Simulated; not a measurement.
ZnCl₂ in space group I-42d (No. 122; Zn on 4a, Cl on 8d) at seven volumes, the unnamed program at the PBEsol level (PAW), shape and atoms relaxed at each. One row is withheld.

```tsv
V (Å³/atom)	P (GPa)	gap on the k-mesh (eV)
23.605	0.84	3.95
24.383	0.47	3.99
25.161	0.20	4.03
25.939	0.00	4.06
26.717	-0.17	4.09
27.496	?	?
28.274	-0.42	4.13
```

**Question.** Fit the shown pressures and predict the withheld one.

**Answer.** Third-order Birch–Murnaghan: P = (3/2)B₀(x^(7/2) − x^(5/2))[1 + (3/4)(B′ − 4)(x − 1)] with x = (V₀/V)^(2/3). Least squares on the six rows gives V₀ = 25.902 Å³/atom, B₀ = 6.475 GPa, B′ = 7.09. At V = 27.496, x = 0.9610 and P = -0.31 GPa. The run itself gave -0.31 GPa.

**Question.** Do the same for the gap.

**Answer.** A parabola in y = ln(V/V₀) gives E_g = 4.06 + (1.0)y + (-2)y² eV; at y = 0.0597 that is 4.11 eV. The run gave 4.11 eV.

Its axis ratio c/a = 1.78 departs by over 6 % from that of the usual cell of this phase: another minimum, or an error of the functional. The PBEsol relaxation kept the symmetry of its start; its stability against distortions is not shown here.

Potentials: the later of the program's two PAW sets.
